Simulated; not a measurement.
The relaxed structure here is a generated cell of PtSe2: the first start was made by placing the elements on the sites of a structure type, and the end was not matched to a known phase here, so it may be hypothetical. Known forms of PtSe2 include space group No. 164.

The end point of a relaxation of PtSe2. Level of theory: PBEsol (plane waves to 420 eV, PAW, scalar-relativistic).

```
CELL_PARAMETERS angstrom
      7.15404     0.00000     0.00000
     -3.57702     6.19558     0.00000
      0.00000     0.00000     3.69897
ATOMIC_POSITIONS crystal
  Se 0.24791 0.00000 0.00000
  Se 0.00000 0.24791 0.00000
  Se 0.75209 0.75209 0.00000
  Se 0.54426 0.00000 0.50000
  Se 0.00000 0.54426 0.50000
  Se 0.45574 0.45574 0.50000
  Pt 0.00000 0.00000 0.50000
  Pt 0.33333 0.66667 0.00000
  Pt 0.66667 0.33333 0.00000
```

### Question
Determine the symmetry and give the standard cell with its independent sites.

### Answer
Space group P-62m (No. 189); a = 7.154 Å, b = 7.154 Å, c = 3.699 Å, α = 90.00°, β = 90.00°, γ = 120.00°

| atom | site | symmetry | x | y | z |
|---|---|---|---|---|---|
| Se | 3f | m2m | 0.0000 | 0.2479 | 0.0000 |
| Se | 3g | m2m | 0.4557 | 0.4557 | 0.5000 |
| Pt | 1b | -62m | 0.0000 | 0.0000 | 0.5000 |
| Pt | 2c | -6.. | 0.3333 | 0.6667 | 0.0000 |

This is the AFLOW prototype A2B_hP9_189_fg_bc (C22, as in Fe2P).

### Question
Give the shortest distances between elements (the closest pairs, up to four, under 3.6 Å).

### Answer
Pt–Se 2.56 Å; Se–Se 2.81 Å.

```json
{
 "volume_per_atom": "18.22 Å³",
 "band_gap": "zero (metallic)",
 "Density of states at the Fermi level": "about 0.75 states/eV/atom (0.05 eV Fermi–Dirac broadening, 8×8×13 k-mesh)"
}
```

No spin polarisation in the result.

The run could not lose the symmetry of its start: the end is stationary, and may be a saddle point rather than a minimum.
